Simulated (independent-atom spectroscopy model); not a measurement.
# X-ray reflectivity of TiN / Ni / SrTiO₃ / NiO / InP

Model calculation of the specular X-ray reflectivity by Parratt recursion with Névot-Croce roughness and Henke factors; no beam divergence or background; θ is the grazing angle of incidence, not 2θ. Photon energy 10000 eV; layers from the top.

```csv
layer,density (g/cm³),thickness (nm),roughness of its top (nm)
TiN,4.95,4,0.79
Ni,8.41,2,0.43
SrTiO₃,4.99,34.4,0.67
NiO,6.08,49.2,0.9
InP,4.81,substrate,0.68
```

(θ (°), log₁₀ R): (0.060, -0.01), (0.070, -0.01), (0.080, -0.01), (0.090, -0.02), (0.100, -0.02), (0.110, -0.02), (0.120, -0.02), (0.130, -0.03), (0.140, -0.03), (0.150, -0.03), (0.160, -0.03), (0.170, -0.04), (0.180, -0.04), (0.190, -0.05), (0.200, -0.05), (0.210, -0.06), (0.220, -0.07), (0.230, -0.08), (0.240, -0.11), (0.250, -0.18), (0.260, -0.52), (0.270, -0.28), (0.280, -0.56), (0.290, -0.86), (0.300, -0.60), (0.310, -0.63), (0.320, -0.75), (0.330, -0.99), (0.340, -1.14), (0.350, -1.07), (0.360, -1.09), (0.370, -1.03), (0.380, -1.14), (0.390, -1.39), (0.400, -1.47), (0.410, -1.60), (0.420, -1.68), (0.430, -1.53), (0.440, -1.56), (0.450, -1.74)

The reflectivity stays below one half from 0.28° on. Away from its ends the grid shows 5 minima deeper than 0.02 in log₁₀ R, and log₁₀ R is -1.7 at 0.45°. Above the critical angle this step would barely resolve the fastest fringes.
